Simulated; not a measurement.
Input file for the program:

Input:
```yaml
crystal:
  lattice:
    - [1.5712071181, 0.9071368526, 7.5941529868]
    - [-1.5712071181, 0.9071368526, 7.5941529868]
    - [0.0, -1.8142737051, 7.5941529868]
  atoms:
    - { symbol: Mg, position: [0.0, 0.0, 0.0] }
    - { symbol: Mg, position: [0.2220360075, 0.2220360075, 0.2220360075] }
    - { symbol: Mg, position: [0.7779639925, 0.7779639925, 0.7779639925] }
kpoints:
  mp_grid: { grid: [15, 15, 15] }
basis: { xc_grid: 2 }
hamiltonian:
  xc: lda
  pseudopotentials: { kind: paw }
scf:
  occupations: { method: gaussian, width: 0.1 }
relax:
  f_tol: 0.01
  max_steps: 60
  cell: { stress_tol: 0.008 }
output: { eigenvalues: true }
```

Output (shortened):

```
basis.fft_grid_basis auto: the FFT boxes are laid along the combinations [[1, 0, -1], [0, 1, -1], [0, 0, 1]] of the cell's own vectors, 3.142, 3.142 and 7.808 …
Pseudopotential: Mg, paw, valence charge 10
Functional definition: SPW92
Crystal: 3 atoms, lattice volume = 64.944 Å³
Basis set: ecut = 420 eV, 1255 PW (Γ), FFT grids on a1−a3, a2−a3, a3, exchange–correlation on 48×48×108 points (8 copies of the dense FFT grid, shifted against one another)
Bands: 19, of which v1, the nominal top of the filled ones, is band 15 counted from 1 (14 counted from 0)
Symmetry: 12 space group operations
Space group: R-3m (ITA 166), of the structure as read, at distance tolerance 4.0e-5 Å
k-points: 344 of 3375
SCF iter   1: F=—  HF=-5704.817236 eV  |F-HF|=—  |Δ(HF+E_count)|=         —  Δρ=6.50e-3  dr2=1.17e-2  ethr=1.77e-3  ⟨swp⟩=5.1  Hψ=28379  notcnv=0
preconditioner: auto → Kerker (q_TF=auto, 2.399 Å⁻¹)
SCF iter   2: F=—  HF=-5704.805144 eV  |F-HF|=—  |Δ(HF+E_count)|=   1.21e-2  Δρ=2.56e-3  dr2=3.05e-3  ethr=3.91e-5  ⟨swp⟩=2.0  Hψ=13701  notcnv=0
SCF iter   3: F=—  HF=-5704.804283 eV  |F-HF|=—  |Δ(HF+E_count)|=   8.61e-4  Δρ=6.77e-4  dr2=5.78e-4  ethr=1.02e-5  ⟨swp⟩=2.1  Hψ=9935  notcnv=0
SCF iter   4: F=—  HF=-5704.804232 eV  |F-HF|=—  |Δ(HF+E_count)|=   5.07e-5  Δρ=9.13e-5  dr2=5.40e-6  ethr=1.93e-6  ⟨swp⟩=1.6  Hψ=6795  notcnv=0
SCF iter   5: F=—  HF=-5704.804232 eV  |F-HF|=—  |Δ(HF+E_count)|=   2.37e-7  Δρ=3.47e-5  dr2=5.41e-7  ethr=1.80e-8  ⟨swp⟩=2.0  Hψ=11687  notcnv=0
SCF iter   6: F=-5704.804232 eV  HF=-5704.804232 eV  |F-HF|=3.18e-8  |Δ(HF+E_count)|=   3.32e-7  Δρ=5.81e-6  dr2=3.75e-8  ethr=3.33e-10  ⟨swp⟩=5.7  Hψ=26966  notcnv=0
SCF 1 converged in 6 iterations: F = -5704.804232 eV  dr2 = 3.75e-8
relax step   1: F+E_penalty+E_count = -5704.80423165 eV  Δ(F+E_penalty+E_count) = +0.000e0 eV  max|allowed force component| = 2.370e-4 eV/Å  Δτ_max = 0.0000 Å  P = +0.010 GPa  Ω = 64.944 Å³  (6 SCF iters, dr2 threshold 1.00e-7 eV, accepted)
Crystal: 3 atoms, lattice volume = 64.957 Å³
iter 1 solved again at ethr=2.44e-9 eV; its pass at ethr=3.10e-3 eV (dr2=7.32e-7 eV) is discarded
SCF iter   1: F=—  HF=-5704.804277 eV  |F-HF|=—  |Δ(HF+E_count)|=         —  Δρ=2.88e-5  dr2=7.99e-7  ethr=2.44e-9  ⟨swp⟩=3.5  Hψ=40521  notcnv=0
preconditioner: auto → Kerker (q_TF=auto, 2.399 Å⁻¹)
SCF iter   2: F=—  HF=-5704.804276 eV  |F-HF|=—  |Δ(HF+E_count)|=   9.55e-8  Δρ=1.96e-5  dr2=3.92e-7  ethr=2.44e-9  ⟨swp⟩=1.0  Hψ=6536  notcnv=0
SCF iter   3: F=-5704.804276 eV  HF=-5704.804276 eV  |F-HF|=1.65e-9  |Δ(HF+E_count)|=   8.21e-8  Δρ=2.45e-6  dr2=4.15e-9  ethr=1.00e-10  ⟨swp⟩=3.8  Hψ=25317  notcnv=0
SCF 2 converged in 3 iterations: F = -5704.804276 eV  dr2 = 4.15e-9
relax step   2: F+E_penalty+E_count = -5704.80427641 eV  Δ(F+E_penalty+E_count) = -4.475e-5 eV  max|allowed force component| = 1.551e-4 eV/Å  Δτ_max = 0.0001 Å  P = +0.002 GPa  Ω = 64.957 Å³  energy of the carried Pulay correction = -1.016e-7 eV  (3 SCF …
Crystal: 3 atoms, lattice volume = 64.958 Å³
Basis set: ecut = 420 eV, 1267 PW (Γ), FFT grids on a1−a3, a2−a3, a3, exchange–correlation on 48×48×108 points (8 copies of the dense FFT grid, shifted against one another)
iter 1 solved again at ethr=8.03e-10 eV; its pass at ethr=3.10e-3 eV (dr2=2.41e-7 eV) is discarded
SCF iter   1: F=—  HF=-5704.804281 eV  |F-HF|=—  |Δ(HF+E_count)|=         —  Δρ=1.47e-5  dr2=2.62e-7  ethr=8.03e-10  ⟨swp⟩=3.2  Hψ=38140  notcnv=0
preconditioner: auto → Kerker (q_TF=auto, 2.399 Å⁻¹)
SCF iter   2: F=—  HF=-5704.804281 eV  |F-HF|=—  |Δ(HF+E_count)|=   2.79e-8  Δρ=1.03e-5  dr2=1.30e-7  ethr=8.03e-10  ⟨swp⟩=1.0  Hψ=6536  notcnv=0
SCF iter   3: F=-5704.804281 eV  HF=-5704.804281 eV  |F-HF|=5.18e-11  |Δ(HF+E_count)|=   2.70e-8  Δρ=8.78e-7  dr2=2.96e-10  ethr=8.76e-12  ⟨swp⟩=4.0  Hψ=25888  notcnv=0
SCF 3 converged in 3 iterations: F = -5704.804281 eV  dr2 = 2.96e-10
relax step   3: F+E_penalty+E_count = -5704.80428124 eV  Δ(F+E_penalty+E_count) = -4.835e-6 eV  max|allowed force component| = 3.688e-4 eV/Å  Δτ_max = 0.0001 Å  P = +0.001 GPa  Ω = 64.958 Å³  energy of the carried Pulay correction = -3.678e-8 eV  (3 SCF …
Crystal: 3 atoms, lattice volume = 64.958 Å³
iter 1 solved again at ethr=2.11e-8 eV; its pass at ethr=3.10e-3 eV (dr2=6.33e-6 eV) is discarded
SCF iter   1: F=—  HF=-5704.804281 eV  |F-HF|=—  |Δ(HF+E_count)|=         —  Δρ=1.08e-5  dr2=1.84e-9  ethr=2.11e-8  ⟨swp⟩=3.6  Hψ=47236  notcnv=0
preconditioner: auto → Kerker (q_TF=auto, 2.399 Å⁻¹)
SCF iter   2: F=—  HF=-5704.804281 eV  |F-HF|=—  |Δ(HF+E_count)|=   1.22e-7  Δρ=5.48e-6  dr2=5.38e-10  ethr=6.13e-12  ⟨swp⟩=2.2  Hψ=10597  notcnv=0
SCF iter   3: F=—  HF=-5704.804281 eV  |F-HF|=—  |Δ(HF+E_count)|=   2.03e-8  Δρ=1.46e-7  dr2=1.61e-11  ethr=1.79e-12  ⟨swp⟩=1.0  Hψ=6536  notcnv=0
SCF iter   4: F=—  HF=-5704.804281 eV  |F-HF|=—  |Δ(HF+E_count)|=  1.82e-12  Δρ=7.35e-8  dr2=3.29e-12  ethr=5.37e-14 (applied; sched 1.00e-12)  ⟨swp⟩=2.1  Hψ=10620  notcnv=0
SCF iter   5: F=-5704.804281 eV  HF=-5704.804281 eV  |F-HF|=1.82e-12  |Δ(HF+E_count)|=  1.82e-12  Δρ=1.13e-8  dr2=3.58e-14  ethr=1.00e-12  ⟨swp⟩=4.8  Hψ=20597  notcnv=0
SCF 4 converged in 5 iterations: F = -5704.804281 eV  dr2 = 3.58e-14
relax step   4: F+E_penalty+E_count = -5704.80428138 eV  Δ(F+E_penalty+E_count) = -1.399e-7 eV  max|allowed force component| = 3.653e-4 eV/Å  Δτ_max = 0.0000 Å  P = +0.001 GPa  Ω = 64.958 Å³  stress off target by 1.37e-3 GPa  SCF on the basis re-selected at …
basis re-selected at this cell: Δ(F+E_penalty+E_count) = -1.399e-7 eV, ΔP = +0.000 GPa vs the last step
the relaxation is at rest under the 12 symmetry operations that the run kept from its start: a minimum is not shown …
SCF converged after 5 iterations
Stability not checked: this state was not tested for a lower state beside it, because too few of the mixer's solves of this state at the end of the SCF gave a …
Free energy (F): -5704.804281 eV
Harris-Foulkes:  -5704.804281 eV  (|F-HF|=1.82e-12)
Internal energy: -5704.798500 eV  (E = F + TS)
E sigma→0 (E₀):  -5704.801391 eV
Entropy (-TS):   -0.005781 eV (-1.927 meV/atom)
Fermi energy:    5.935577 eV
--- Per-component energies (eV) ---
  E_band       = -1058.346169
  E_kinetic    = 226.704883
  E_local      = -4791.238022  (includes V_loc(G=0)·N_el)
  E_nonlocal   = 289.898204
  E_hartree    = 1706.611239
  E_xc         = -85.234224
  E_vxc        = -110.808752  (∫ρ·V_xc dr)
  E_paw        = -813.842190  (= ΣΔE_a)
  E_vpaw       = -86.124958  (= ΣTr[D̂ρ^β])
  E_aug_tail   = 0.000001  (compensation charges beyond the density's cutoff)
  E_ewald      = -2238.149830
  E_core_change = 0.451438  (= ΣΔE_core)
  E_smearing   = -0.005781  (= −TS)
  E_closure    = 0.000000  (closes the sum)
  Σ components = -5704.804281   (vs F -5704.804281, Δ=0.00e0)
  [band-id]    e_kinetic+e_local+e_nonlocal+2·e_hartree+e_vxc+e_vpaw+e_augmentation_tail = -1058.346165   (vs E_band -1058.346169, Δ=3.84e-6)
--- Forces (eV/Å), atoms counted from 1 ---
  atom   1  Mg     0.00000000     0.00000000     0.00000000
  atom   2  Mg     0.00000000     0.00000000    -0.00036535
  atom   3  Mg     0.00000000     0.00000000     0.00036535
  max |Σ_I F_I| component: 2.31e-18 eV/Å
--- Stress (GPa, compression-positive) ---
        0.000877       0.000000       0.000000
        0.000000       0.000877       0.000000
        0.000000       0.000000       0.001374
  P = ⅓ Tr σ = 0.0010 GPa (0.010 kbar)
--- Band table (eV; the first three rows and the last of 344) ---
  k-point 0: bands = ["-69.3118", "-69.3092", "-69.3051", "-36.7503", "-36.7465", "-36.7227", "-36.7227", "-36.7205", "-36.7205", "-36.7163", "-36.7150", "-36.7150", "-1.2265", "1.3413", "1.3523", "8.7160", "8.7186", "17.3229", "17.3229"]
  k-point 1: bands = ["-69.3116", "-69.3091", "-69.3050", "-36.7502", "-36.7461", "-36.7238", "-36.7231", "-36.7216", "-36.7208", "-36.7166", "-36.7162", "-36.7152", "-1.1343", "1.3235", "1.5485", "8.5859", "9.0068", "15.5597", "16.3241"]
  k-point 2: bands = ["-69.3112", "-69.3088", "-69.3047", "-36.7499", "-36.7455", "-36.7269", "-36.7247", "-36.7241", "-36.7218", "-36.7200", "-36.7172", "-36.7160", "-0.8584", "1.4788", "1.9270", "8.6097", "9.4479", "13.4642", "14.3772"]
  k-point 343: bands = ["-69.3113", "-69.3096", "-69.3048", "-36.7585", "-36.7292", "-36.7262", "-36.7245", "-36.7238", "-36.7199", "-36.7197", "-36.7164", "-36.7157", "-0.5147", "-0.4548", "4.3053", "4.8227", "13.8306", "14.0620", "15.5113"]
--- Relaxed structure (3 steps of the walk, 3 accepted, 1 SCFs on fresh bases) ---
  F+E_penalty+E_count = -5704.80428138 eV   max|allowed force component| = 3.653e-4 eV/Å   (the final SCF, on the basis selected at the relaxed cell)
  cell:  # Å, volume = 64.9580 Å³
    - [1.5700444078561118, 0.9064655615320876, 7.60708650558488]
    - [-1.5700444078561118, 0.9064655615320876, 7.60708650558488]
    - [0.0, -1.8129311230140908, 7.607086505590849]
  atoms:
    - { symbol: Mg, position: [0.0, 0.0, 0.0] }
    - { symbol: Mg, position: [0.2220384125986147, 0.2220384125986147, 0.22203841259861473] }
    - { symbol: Mg, position: [0.7779615874013853, 0.7779615874013853, 0.7779615874013852] }
```

Cost: around 50 core-seconds (rough) on shared cores.

The workflow started from a Materials Project entry (that database holds measured and hypothetical structures alike); the Crystallography Open Database copy checked does not list it. It is not the phase usual at ambient conditions (space group No. 194). Symmetry was held in the LDA relaxation; its stability against distortions is not shown here.

Potentials: the later of the program's two PAW sets.

The program is a plane-wave DFT code.
